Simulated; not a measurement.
AlBN2 (chalcopyrite, space group No. 122) at seven volumes, plane-wave PAW PBEsol, shape and atoms relaxed at each. One row is withheld.

```json
[
 {"V (Å³/atom)": "7.238", "P (GPa)": "29.84", "gap on the k-mesh (eV)": "2.38"},
 {"V (Å³/atom)": "7.477", "P (GPa)": "18.56", "gap on the k-mesh (eV)": "2.52"},
 {"V (Å³/atom)": "7.715", "P (GPa)": "8.65", "gap on the k-mesh (eV)": "2.62"},
 {"V (Å³/atom)": "7.954", "P (GPa)": "0.01", "gap on the k-mesh (eV)": "2.69"},
 {"V (Å³/atom)": "8.193", "P (GPa)": "?", "gap on the k-mesh (eV)": "?"},
 {"V (Å³/atom)": "8.431", "P (GPa)": "-14.07", "gap on the k-mesh (eV)": "2.79"},
 {"V (Å³/atom)": "8.670", "P (GPa)": "-19.75", "gap on the k-mesh (eV)": "2.83"}
]
```

Question: Fit the shown pressures and predict the withheld one.

Answer: P = (3/2)B₀(x^(7/2) − x^(5/2))[1 + (3/4)(B′ − 4)(x − 1)] with x = (V₀/V)^(2/3). Least squares on the six rows gives V₀ = 7.955 Å³/atom, B₀ = 268 GPa, B′ = 3.54. At V = 8.193, x = 0.9805 and P = -7.50 GPa. The run itself gave -7.52 GPa.

Question: Do the same for the gap.

Answer: A parabola in y = ln(V/V₀) gives E_g = 2.70 + (2.3)y + (-10)y² eV; at y = 0.0295 that is 2.76 eV. The run gave 2.75 eV.

Space group I-42d (chalcopyrite). The start of the workflow was typed in or built on a structure type; neither database checked (COD, Materials Project) lists it. Its standing as an ambient phase is unchecked. Symmetry was held in the PBEsol relaxation; of distortions, only those at the zone centre were tested.

Potentials: the earlier of the program's two PAW sets. The files were generated under PBE; for other functionals the program regenerates the frozen cores, and for LDA and PBEsol the local potential too.
